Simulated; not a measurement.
The end point of a relaxation of Co$_{2}$Si. Computed with r2SCAN (plane waves to 500 eV, PAW, scalar-relativistic).

```xyz
12
Lattice="4.8522 0.0000 0.0000 0.0000 3.7041 0.0000 0.0000 0.0000 6.9667" Properties=species:S:1:pos:R:3 pbc="T T T"
Co     2.5978     0.9260     5.4269
Co     0.1717     0.9260     5.0232
Co     2.2544     2.7781     1.5398
Co     4.6805     2.7781     1.9436
Co     0.8376     0.9260     0.4412
Co     3.2638     0.9260     3.0422
Co     4.0146     2.7781     6.5256
Co     1.5885     2.7781     3.9245
Si     3.4015     0.9260     0.7241
Si     0.9754     0.9260     2.7592
Si     1.4507     2.7781     6.2426
Si     3.8768     2.7781     4.2075
```

Q: Find the space group and the Wyckoff positions (tolerance 0.01 Å).

A: Space group Pnma (No. 62); a = 4.852 Å, b = 3.704 Å, c = 6.967 Å, α = β = γ = 90.00°

```json
[
 {"atom": "Co", "site": "4c", "symmetry": ".m.", "x": "0.0354", "y": "0.2500", "z": "0.7210"},
 {"atom": "Co", "site": "4c", "symmetry": ".m.", "x": "0.1726", "y": "0.2500", "z": "0.0633"},
 {"atom": "Si", "site": "4c", "symmetry": ".m.", "x": "0.2010", "y": "0.2500", "z": "0.3961"}
]
```

This is the AFLOW prototype A2B_oP12_62_2c_c (C37, as in Co2Si).

Q: Give the shortest distances between elements (the closest pairs, up to four, under 3.6 Å).

A: Co–Si 2.27 Å; Co–Co 2.46 Å; Si–Si 3.06 Å.

```yaml
volume_per_atom: 10.43 Å³
band_gap: zero (metallic)
Density of states at the Fermi level: about 0.47 states/eV/atom (0.05 eV Fermi–Dirac broadening, 8×10×6 k-mesh)
magnetic_moment: net 0.50 μB/atom, ferromagnetic
```

Spin state reached: ferromagnetic (net 0.50 μB/atom), from parallel starting moments; other spin orders were not run from this start. r2SCAN tends to overstate moments in metals.

The run could not lose the symmetry of its start; a randomly shaken copy of 12 atoms returns to this structure.
